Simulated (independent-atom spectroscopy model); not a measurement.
## Nd₂Ga₅Cu₃: electron backscattering and penetration

Material: Nd₂Ga₅Cu₃, density 7.632 g/cm³ (from a DFT-relaxed cell). Monte Carlo simulation with 6000 electron tracks, free-atom Dirac elastic cross sections and the Joy-Luo stopping power; no straggling, secondaries or channelling.

Input settings:

```yaml
task: "sem"
elements: ["Nd", "Ga", "Cu"]
counts: [2, 5, 3]
density: 7.632   # g/cm^3
beam_energy: [2, 3, 25]   # keV
tilt: 0   # deg
```

Beam tilt 0° from the normal.

```
beam (keV)  backscatter coefficient  mean exit energy / beam energy  depth holding 99 % of tracks (nm)  median deposition depth (nm)  radius holding 90 % of exits (nm)
         2                     0.34                            0.70                                 39                            11                                 17
         3                     0.35                            0.70                                 66                            19                                 32
        25                     0.35                            0.72                               1800                           540                                990
```

Run: 1.0 s of CPU time on 1 thread of Intel(R) Xeon(R) Processor @ 2.60GHz (shared host), peak memory 0.87 GiB.
